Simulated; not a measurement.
Relaxed candidate structures of Ta$_{2}$Si:

A. P6₄22 (No. 181), hP9; a = b = 4.9047 Å, c = 7.1275 Å, α = β = 90.00°, γ = 120.00°; Si 3d (0.500, 0.000, 0.500); Ta 6j (0.166, 0.332, 0.500)

B. I4/mcm (No. 140), tI12, AFLOW prototype A2B_tI12_140_h_a (C16, as in Al2Cu); a = 6.166 Å, b = 6.166 Å, c = 5.053 Å, α = 90.00°, β = 90.00°, γ = 90.00°; Ta 8h (0.164, 0.336, 0.000); Si 4a (0.000, 0.000, 0.250)

C. Cmcm (No. 63), oS12; a = 3.437 Å, b = 12.818 Å, c = 4.441 Å, α = β = γ = 90.00°; Si 4c (0.000, 0.597, 0.250); Ta 4c (0.000, 0.066, 0.750); Ta 4c (0.000, 0.257, 0.250)

Task: Order them by energy per atom (lowest first) at the level r2SCAN (plane waves to 500 eV, PAW, scalar-relativistic).

Result: B (reference, the lowest among the structures calculated here), C (+0.29 eV/atom), A (+0.32 eV/atom)

Each run could gain symmetry but not lose that of its start, so entries can be saddle points. All of these are generated cells (placed on structure types, drawn at random, substituted or restacked) that were not matched to a known phase here. The real structure of this composition may not be among these, and whether this composition forms is not checked here. Energies are at zero temperature and pressure, without zero-point motion. Each cell has its own k-point mesh; energy differences are given only to the digits this allows. No spin polarisation in the result.
